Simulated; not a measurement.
Values for one crystal, relaxed and computed with r²SCAN (plane waves, PAW); other levels are named.

```yaml
volume_per_atom: 21.02 Å³
electronic_character: metallic (no gap)
Density of states at the Fermi level: 0.60 states/eV per atom (mean over ±0.08 eV)
Formation energy from the elements (no fitted shifts): -0.19 eV/atom
```

Q: Which compound is it?
(A) BiRh, NiAs type
(B) AlNi3, Cu3Au type
(C) TaRh3, Cu3Au type
(D) Zn3Ir, I4/mmm (Zn on 4d, Zn on 2b, Ir on 2a)

A: A, BiRh, NiAs type

Space group P6_3/mmc (NiAs type). The first step of the workflow began from a Materials Project structure, measured or hypothetical; the Crystallography Open Database files this formula in space group No. 194, but the cells were not matched. Whether it is the stable phase at ambient conditions was not checked. Symmetry was held in the r²SCAN relaxation; whether a distortion lowers the energy is not shown. No spin polarisation was allowed. The references are the lowest solids computed at this level, not always the standard phases. Scalar-relativistic: spin–orbit coupling is off unless named, which matters more the heavier the elements.

Potentials: the later of the program's two PAW sets.
